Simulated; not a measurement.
BeS (zinc blende, F-43m) under volume change, the unnamed program at the HSE06 level (PAW), scaled uniformly.

```
V (Å³/atom)  E − E(relaxed) (meV/atom)  P (GPa)
-----------  -------------------------  -------
13.000                            41.5    11.14
13.428                            17.6     6.88
13.857                               ?        ?
14.286                             0.0     0.01
14.714                             3.8    -2.76
15.143                               ?        ?
15.571                            31.1    -7.25
```

**Question.** Fill in the missing entries.

**Answer.** 
- 13.857, E − E(relaxed) (meV/atom): 4.2
- 13.857, P (GPa): 3.20
- 15.143, E − E(relaxed) (meV/atom): 14.5
- 15.143, P (GPa): -5.17

**Question.** What does a third-order Birch–Murnaghan fit give for V₀, B₀ and B′?

**Answer.** V₀ = 14.29 Å³/atom, B₀ = 99.0 GPa, B′ = 3.7.

Symmetry was held in the HSE06 relaxation.

Potentials: the later of the program's two PAW sets.
